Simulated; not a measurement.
## TlBi₃ under strains and displacements

Level of theory: DFT PBE, scalar-relativistic, plane waves, PAW.

Cutoff 420 eV; k points 8×8×8 on the computed 4-atom cell (Γ-centred); Gaussian smearing, width 0.10 eV; no spin polarisation.

Reference cell:

```yaml
crystal:
  lattice:
    - [5.03514, 0.00000, 0.00000]
    - [0.00000, 5.03514, 0.00000]
    - [0.00000, 0.00000, 5.03514]
  atoms:
    - { symbol: Tl, position: [0.00000, 0.00000, 0.00000] }
    - { symbol: Bi, position: [0.00000, 0.50000, 0.50000] }
    - { symbol: Bi, position: [0.50000, 0.00000, 0.50000] }
    - { symbol: Bi, position: [0.50000, 0.50000, 0.00000] }
```

Each variant moves atoms of this cell by the vectors given, if any (Å), and then applies a symmetric strain (tensor components, Cartesian axes). The reference cell isn't relaxed at this level. Energies are per atom at zero smearing, counted from the lowest variant. Pressure is positive in compression.

1. strain (xx yy zz yz xz xy, %) 1.06 1.06 1.06 0.00 0.00 0.00
2. strain (xx yy zz yz xz xy, %) 2.90 2.90 2.90 0.00 0.00 0.00
3. strain (xx yy zz yz xz xy, %) -1.26 -1.26 -1.26 0.00 0.00 0.00

```json
{"result": "A", "ΔE (meV/atom)": "0.0", "P (GPa)": "-1.19"}
{"result": "B", "ΔE (meV/atom)": "3.6", "P (GPa)": "1.90"}
{"result": "C", "ΔE (meV/atom)": "24.5", "P (GPa)": "-2.98"}
```

Task: Which variant gave which result?

Result: A is 1, B is 3, C is 2. The pressure falls as the cell grows: from the smallest volume to the largest the variants are 3, 1, 2.

Spin–orbit coupling is left out, which can shift energies with elements as heavy as these.

Time and hardware: 3 timed runs behind this (PBE single point; inputs of 4 atoms) took 22 to 30 s of wall time each, on one thread (processor not recorded). Launch command: `dft run input.yaml --threads 1 --pin off --max-ram 1331MiB --backend cpu --events-out ev --progress --plain --runs-dir out`. The program was a development build.
